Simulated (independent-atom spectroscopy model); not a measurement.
## Ion backscattering of Cs₅YO₄

Material: Cs₅YO₄, density 4.686 g/cm³ (from a DFT-relaxed cell). Calculated for a thin film: kinematic factor at the mean atomic weight, Rutherford cross section in the laboratory frame with L'Ecuyer screening, area = atoms × cross section. Energy loss, isotope splitting and nuclear resonances are left out, resolution is ideal, and atoms about as light as the ion give no peak.

Conditions: 1.5 MeV ⁴He ions, scattering angle 170°.

```csv
energy (keV),assignment,relative intensity,kinematic factor,cross section (b/sr)
544,O,1.5,0.3625,0.132
1254,Y,10.1,0.8362,3.51
1331,Cs,100.0,0.8873,6.96
```

Question: How do the shares of the listed intensity compare with the atomic fractions?

Answer: Cs: 89.6 % of the intensity, 50.0 % of the atoms; Y: 9.0 % of the intensity, 10.0 % of the atoms; O: 1.4 % of the intensity, 40.0 % of the atoms. The Rutherford cross section grows roughly as Z².
